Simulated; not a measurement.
# Calculated with an electronic-structure code: LaSe2, settings compared

The input file (plane waves):

```yaml
crystal:
  lattice:
    - [4.255531, 0.0, 0.0]
    - [0.0, 4.255531, 0.0]
    - [0.0, 0.0, 8.593086]
  atoms:
    - { symbol: La, position: [0.0, 0.0, 0.018] }
    - { symbol: La, position: [0.5, 0.5, 0.482] }
    - { symbol: Se, position: [0.0, 0.0, 0.385] }
    - { symbol: Se, position: [0.5, 0.5, 0.115] }
    - { symbol: Se, position: [0.5, 0.0, 0.75] }
    - { symbol: Se, position: [0.0, 0.5, 0.75] }
  symmetry: { tolerance: 0.0003 }
kpoints:
  mp_grid: { grid: [4, 4, 2], shift: [0, 0, 0] }
magnetization:
  spin_polarized: false
scf:
  occupations: { method: fermi_dirac }
hamiltonian:
  pseudopotentials: { kind: paw }
  xc: r2scan
basis:
  ecutwfc: 500
output:
  forces: true
  stress: true
  eigenvalues: true
```

Run with:

```bash
dft run input.yaml --threads 1 --pin off --max-ram 2560MiB --backend cpu --events-out ev --progress --plain --runs-dir out
```

Origin of the cell: a known structure type with other elements, at an estimated volume, so it need not be a known compound.

The smearing width isn't typed, so it takes its default of 0.1 eV.

Output of this run (shortened):

```
SCF iter   1: F=—  HF=-34453.555959 eV  Δρ=9.59e-3  dr2=2.90e-1  dr2_τ=2.28e-2
SCF iter   2: F=—  HF=-34453.601555 eV  Δρ=3.88e-3  dr2=3.64e-2  dr2_τ=2.52e-3  defer=11
SCF iter   3: F=—  HF=-34453.598271 eV  Δρ=1.33e-3  dr2=1.74e-3  dr2_τ=1.33e-4  defer=9
SCF iter   4: F=—  HF=-34453.599395 eV  Δρ=5.79e-4  dr2=3.13e-4  dr2_τ=1.39e-5  defer=9
SCF iter   5: F=—  HF=-34453.599635 eV  Δρ=8.50e-5  dr2=1.68e-5  dr2_τ=4.76e-7  defer=9
SCF iter   6: F=—  HF=-34453.599730 eV  Δρ=2.52e-5  dr2=1.69e-6  dr2_τ=7.72e-8  defer=9
SCF iter   7: F=—  HF=-34453.599730 eV  Δρ=1.10e-5  dr2=2.55e-7  dr2_τ=7.78e-9
SCF iter   8: F=-34453.599730 eV  HF=-34453.599730 eV  Δρ=2.95e-6  dr2=1.69e-8  dr2_τ=3.48e-10
SCF 1 converged in 8 iterations: F = -34453.599730 eV  dr2 = 1.69e-8
SCF converged after 8 iterations
Free energy (F): -34453.599730 eV
Harris-Foulkes:  -34453.599730 eV  (|F-HF|=7.22e-9)
Internal energy: -34453.561199 eV  (E = F + TS)
E sigma→0 (E₀):  -34453.580465 eV
Entropy (-TS):   -0.038530 eV (-6.422 meV/atom)
Fermi energy:    10.445596 eV
--- Per-component energies (eV) ---
  E_band       = -1522.300459
  E_kinetic    = 858.883527
  E_local      = -10301.760565  (includes V_loc(G=0)·N_el)
  E_nonlocal   = -2192.597686
  E_hartree    = 5061.164762
  E_xc         = -660.218963
  E_vxc        = -746.323067  (∫ρ·V_xc dr)
  E_paw        = -18576.179362  (= ΣΔE_a)
  E_vpaw       = 700.744109  (= ΣTr[D̂ρ^β])
  E_aug_tail   = -0.000825  (compensation charges beyond the density's cutoff)
  E_vtau       = 36.423146  (kinetic-family band-sum trace: ∫τ·v_τ [+ j·A + Jᵃ·Aᵃ] dr)
  E_ewald      = -8635.930031
  E_core_change = -6.922056  (= ΣΔE_core)
  E_smearing   = -0.038530  (= −TS)
  Σ components = -34453.599730   (vs F -34453.599730, Δ=0.00e0)
--- Forces (eV/Å), atoms counted from 1 ---
  atom   1  La     0.000000     0.000000     0.775291
  atom   2  La     0.000000     0.000000    -0.775291
  atom   3  Se    -0.000000     0.000000     0.028285
  atom   4  Se    -0.000000     0.000000    -0.028285
  atom   5  Se     0.000000     0.000000     0.000000
  atom   6  Se     0.000000     0.000000    -0.000000
  max |Σ_I F_I| component: 1.08e-16 eV/Å
--- Stress (GPa, compression-positive) ---
       -0.910166       0.000000       0.000000
        0.000000      -0.910166       0.000000
        0.000000       0.000000       2.150855
  P = ⅓ Tr σ = 0.1102 GPa (1.102 kbar)
```

The same input was run again with these changes:

1. `crystal.symmetry` { tolerance: 0.0003 } → { detect: false }
2. `hamiltonian.dispersion` default → d4; `accuracy` default → medium
3. `scf.convergence.dr2_threshold` default → 1.0e-08
4. `scf.eigensolver.kind` default → davidson

```json
{"run": "base", "end": "converged", "SCF iterations": "8", "P (GPa)": "0.11", "max force component (eV/Å)": "0.775", "moment (μB)": "–", "ΔE(σ→0) (meV/atom)": "0"}
{"run": "1", "end": "converged", "SCF iterations": "8", "P (GPa)": "0.11", "max force component (eV/Å)": "0.775", "moment (μB)": "–", "ΔE(σ→0) (meV/atom)": "0.00"}
{"run": "2", "end": "converged", "SCF iterations": "8", "P (GPa)": "-0.66", "max force component (eV/Å)": "0.775", "moment (μB)": "–", "ΔE(σ→0) (meV/atom)": "–"}
{"run": "3", "end": "converged", "SCF iterations": "9", "P (GPa)": "0.11", "max force component (eV/Å)": "0.775", "moment (μB)": "–", "ΔE(σ→0) (meV/atom)": "0.00"}
{"run": "4", "end": "converged", "SCF iterations": "8", "P (GPa)": "0.11", "max force component (eV/Å)": "0.775", "moment (μB)": "–", "ΔE(σ→0) (meV/atom)": "0.00"}
```

Energies are compared only where functional, datasets, charge and starting cell are the same.

Caveats of the base run: no spin-orbit coupling, though heavy elements are present; the k mesh is coarse if the cell is a metal.

The base run ran for 14 s on 1 thread of Arm Neoverse V2, on a shared host, peak memory 0.7 GiB, from the program's own first density.
